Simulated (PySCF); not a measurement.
A molecule has these computed properties:

| Item | Value |
|---|---|
| dipole moment (r2SCAN/def2-TZVP, PySCF; gas phase, geometry B3LYP-D3(BJ)/def2-SVP) | 1.75 D |
| highest occupied level (r2SCAN/def2-TZVP, PySCF; gas phase, geometry B3LYP-D3(BJ)/def2-SVP) | -5.44 eV |
| highest occupied level (PBE/def2-TZVP, PySCF; gas phase, geometry B3LYP-D3(BJ)/def2-SVP) | -5.21 eV |
| orbital gap (r2SCAN/def2-TZVP, PySCF; gas phase, geometry B3LYP-D3(BJ)/def2-SVP) | 5.53 eV |
| dipole moment (PBE/def2-TZVP, PySCF; gas phase, geometry B3LYP-D3(BJ)/def2-SVP) | 1.67 D |
| orbital gap (PBE/def2-TZVP, PySCF; gas phase, geometry B3LYP-D3(BJ)/def2-SVP) | 5.06 eV |

Problem. Which substance is it?
A. CH3F3OSi (SMILES O[Si](F)(F)CF)
B. C3H4ClF (SMILES C/C(F)=C\Cl)
C. C4H2F2O2 (SMILES O=C1COC(F)=C1F)
D. C4H4F2O2 (SMILES FC(F)=C1COCO1)

Solution. D, C4H4F2O2 (SMILES FC(F)=C1COCO1). The others differ: C4H2F2O2 (SMILES O=C1COC(F)=C1F) has dipole moment 2.94 D (PBE/def2-TZVP, PySCF) and orbital gap 3.73 eV (PBE/def2-TZVP, PySCF); C3H4ClF (SMILES C/C(F)=C\Cl) has dipole moment 0.91 D (PBE/def2-TZVP, PySCF; gas phase, geometry PBE-D3(BJ)/def2-SVP) and dipole moment 0.97 D (r2SCAN/def2-TZVP, PySCF; gas phase, geometry PBE-D3(BJ)/def2-SVP); CH3F3OSi (SMILES O[Si](F)(F)CF) has highest occupied level -7.86 eV (PBE/def2-TZVP, PySCF; gas phase, geometry ωB97X-D3(BJ)/def2-SVP) and orbital gap 7.04 eV (PBE/def2-TZVP, PySCF; gas phase, geometry ωB97X-D3(BJ)/def2-SVP).
